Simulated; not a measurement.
# Putting H into RhCl$_{3}$

These are results of DFT PBE+D3(BJ), scalar-relativistic, plane waves, PAW, not measurements.

Cutoff 420 eV; k points 6×6×4 on the computed 8-atom cell (Γ-centred); Gaussian smearing, width 0.02 eV; no spin polarisation for the host; each changed cell takes a mesh and smearing chosen by its own gap and starts from the host's moments or customary ones, or runs without spin. Cells and atoms are relaxed to the nearest stationary point that keeps the symmetry of their start (forces under 0.02 to 0.04 eV/Å, stress under 0.1 to 0.2 GPa); energies are at zero smearing, without zero-point or thermal terms.

Relaxed host (gap on the mesh 1.46 eV):

```
CELL_PARAMETERS angstrom
2.99598 -5.18731 0.00960
2.99598 5.18731 0.00960
-1.97873 0.00000 5.69166
ATOMIC_POSITIONS crystal
Rh 0.83328 0.16672 0.00000
Rh 0.16672 0.83328 0.00000
Cl 0.22589 0.22589 0.23035
Cl 0.77411 0.77411 0.76965
Cl 0.07607 0.42504 0.77088
Cl 0.57496 0.92393 0.22912
Cl 0.92393 0.57496 0.22912
Cl 0.42504 0.07607 0.77088
```

Cases: (1) 1 H in a 1×1×1 repeat of the cell, at (0.500 0.500 0.000) in fractions of that repeat, 2.46 Å from the nearest atom of the relaxed host.

Q: Give the energy per H taken from half an H2 molecule (negative: uptake is favourable), the swelling and the final surroundings.

A:
```json
{"case": "1", "formula": "HRh2Cl6", "energy per H (eV)": "2.47", "ΔV (%)": "-0.2", "principal strains (%)": "+0.6 +0.5 -1.3", "nearest host atoms of the first H": "6 (Cl) from 2.48 Å", "gap (eV)": "0", "moment (μB/cell)": "1.0"}
```

Each ion keeps what symmetry its start has, so a lower place off a symmetric site can be missed, above all for H. Here H ends farther from every host atom than a bond reaches, much like a free atom; bound to one of them it would lie far lower.

Relaxed structure of case 1:

```
Rh Cl H
1.0
     3.01199   -5.21891    0.01289
     3.01199    5.21891    0.01289
    -1.98289    0.00000    5.61458
Rh Cl H
2 6 1
Cartesian
  3.0120 -3.4786 0.0129
  3.0120 3.4786 0.0129
  0.8908 0.0000 1.3249
  3.1503 0.0000 4.3155
  -0.0209 1.8246 4.3150
  4.0620 1.8246 1.3254
  4.0620 -1.8246 1.3254
  -0.0209 -1.8246 4.3150
  3.0120 0.0000 0.0129
```

Cost: 2 runs of about 5.8 core-minutes in all, on AMD EPYC 7R13 Processor (Zen 3) (shared hosts).